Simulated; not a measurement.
Polymorphs and borrowed structures of ZnCdO2

ZnCdO2 was placed in 7 structures, taken from a database of computed structures, borrowed from other compounds or built from prototypes, and relaxed with PBEsol and then r2SCAN+rVV10, symmetry kept. Energies are static, from a final single point; gaps are the least over its mesh and special points. Computed values for non-magnetic cells; some structures come from databases, others from prototypes and may be hypothetical.

```
                       start   ends in  volume (Å³/atom)  energy, r2SCAN+rVV10 (meV/atom)  gap, r2SCAN+rVV10 (eV)    shaken (PBEsol)
       LiScO2 type (No. 141)  I4_1/amd             11.33                               14                    0.52        falls 6 meV
        KCrO2 type (No. 194)  P6_3/mmc             11.31                              122                    0.12       falls 90 meV
       MgZrN2 type (No. 141)  I4_1/amd             11.33                               14                    0.52        falls 6 meV
       CaCeN2 type (No. 123)    P4/mmm             11.45                               84                   metal      falls 103 meV
       GaCuS2 type (No. 122)     I-42d             13.68                                0                    0.29  returns (8 atoms)
database cell P3m1 (4 atoms)      P3m1             13.76                               37                    0.37  returns (8 atoms)
       ZnSiP2 type (No. 122)     I-42d             13.68                                0                    0.29  returns (8 atoms)
```
Energies count from the lowest cell; the last column tells what a randomly displaced small cell does when relaxed without symmetry, which tests only the distortions that fit it.

Of the symmetric cells the lowest is the one started from GaCuS2 type (No. 122), which ends in I-42d (No. 122), 14 meV an atom below the next (LiScO2 type (No. 141)). Other structures, not tried here, could lie lower.

The start from ZnSiP2 type (No. 122) relaxes into the same structure as GaCuS2 type (No. 122). The start from MgZrN2 type (No. 141) relaxes into the same structure as LiScO2 type (No. 141). The falls are PBEsol's, in meV an atom on the shaken cell's own mesh; a cell that falls isn't a minimum, and its place in the table may change once it distorts.

The cells in order of energy (the first three):
- GaCuS2 type (No. 122): I-42d, 13.68 Å³ an atom. Zn has 4 O at 1.96 Å; Cd has 4 O at 2.19 Å; O has 2 Zn at 1.96 Å and 2 Cd at 2.19 Å.
- LiScO2 type (No. 141): I4_1/amd, 11.33 Å³ an atom. Around Zn lie 6 O at 2.02–2.28 Å; around Cd lie 6 O at 2.28–2.37 Å; around O lie 3 Zn at 2.02–2.28 Å and 3 Cd at 2.28–2.37 Å.
- database cell P3m1 (4 atoms): P3m1, 13.76 Å³ an atom. Zn has 4 O at 1.93–2.02 Å; Cd has 4 O at 2.15–2.19 Å; O has 3 Zn at 2.02 Å and 1 Cd at 2.19 Å; O has 1 Zn at 1.93 Å and 3 Cd at 2.15 Å.

The lowest symmetric cell:
```xyz
8
Lattice="-2.4317 2.4317 4.6257 2.4317 -2.4317 4.6257 2.4317 2.4317 -4.6257" Properties=species:S:1:pos:R:3 pbc="T T T"
Zn    0.0000    0.0000    4.6257
Zn    2.4317    0.0000    2.3128
Cd    0.0000    2.4317    2.3128
Cd    0.0000    0.0000    0.0000
O     1.0221    1.2158    5.7821
O     3.6475    1.4095   -1.1564
O     1.4095    1.2158    1.1564
O    -1.2158    1.0221    3.4692
```

The runs are scalar-relativistic, without spin-orbit coupling.

Wall times with 4 to 8 atoms in the input: r2SCAN+rVV10 single point (7 runs), 11 to 21 s each; r2SCAN+rVV10 relaxation (7 runs), 22 to 66 s each; PBEsol relaxation (14 runs), 12 s to 8.2 min each. They ran on 2 to 4 threads of various Arm Neoverse and Intel Xeon processors. Launch command of the longest: `dft run input.yaml --threads 2 --pin off --max-ram 2211MiB --backend cpu --events-out ev --progress --plain --runs-dir out`. The times give a sense of scale, and aren't a controlled comparison. The hosts were shared, so the times are rough. The program was a development build.
